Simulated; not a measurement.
# ThH (rocksalt start) from one functional to the next

The compound was started in one structure type and brought to zero pressure at each level (plane-wave PAW code unnamed, Gaussian smearing of 0.05 eV, scalar-relativistic unless SOC, spin–orbit coupling, is named).

The structure was built from a prototype; whether the compound forms in it isn't claimed.

The cell at PBEsol (neighbours within 15 % of each site's shortest distance, so a longer bond may be listed from one end only): It takes space group Fm-3m (No. 225, cubic). The conventional cell has a = 5.112 Å, b = 5.112 Å, c = 5.112 Å, α = 90.00°, β = 90.00°, γ = 90.00°. Th (site symmetry m-3m) is surrounded by 6 H at 2.56 Å. Around H (site symmetry m-3m) lie 6 Th at 2.56 Å.

| level | cutoff (eV) | k-mesh | final group | a (Å) | V (Å³/atom) | gap (eV) | B0 (GPa) | E_f (eV/atom) |
| --- | --- | --- | --- | --- | --- | --- | --- | --- |
| PBEsol | 420 | 10×10×10 | Fm-3m | 5.112 | 16.70 | metal | 88 | -0.32 |
| PBE | 420 | 12×12×12 | Fm-3m | 5.178 | 17.35 | metal | 81 | -0.25 |

Estimate the row for r²SCAN (500 eV, 12×12×12 mesh).

final group Fm-3m, a (Å) 5.186, V (Å³/atom) 17.44, gap (eV) metal, B0 (GPa) 84, E_f (eV/atom) -0.29.

Volumes against PBE: PBEsol −3.8 %, r²SCAN +0.5 %. PBEsol < PBE is the usual order of volumes: a stronger gradient correction lowers the energy of inhomogeneous, expanded densities and so lengthens the bonds (here 1.3 % in length from PBEsol to PBE, a third of the change in volume). The formation energy spans 0.07 eV/atom over the functionals (PBEsol lowest, PBE highest); the spread holds the functional's effect on the elements as well as on the compound.

The heavy elements are treated without spin–orbit coupling. The PAW datasets are PBE ones. E_f is the formation energy from the elements run alike, at 0 K, without zero-point energy or any correction for the binding of gas molecules; it is good to about 0.01 eV/atom as a calculation.

All runs used the PAW datasets of the set soft_2.

Wall times with 2 atoms in the input, where recorded: PBEsol single point (5 runs), 0.44 to 1.3 s each on 4 threads of Arm Neoverse V2; PBE single point (8 runs), 1.4 to 10 s each on 2 threads (processor not recorded); r2SCAN single point (6 runs), 2.1 to 13 s each on 2 threads of Arm Neoverse V2. Launch command of the longest: `dft run input.yaml --threads 2 --pin off --max-ram 3072MiB --backend cpu --events-out ev --progress --plain --runs-dir out`. Each time covers all that its run computed. Some hosts were shared with other jobs. The program was a development build.
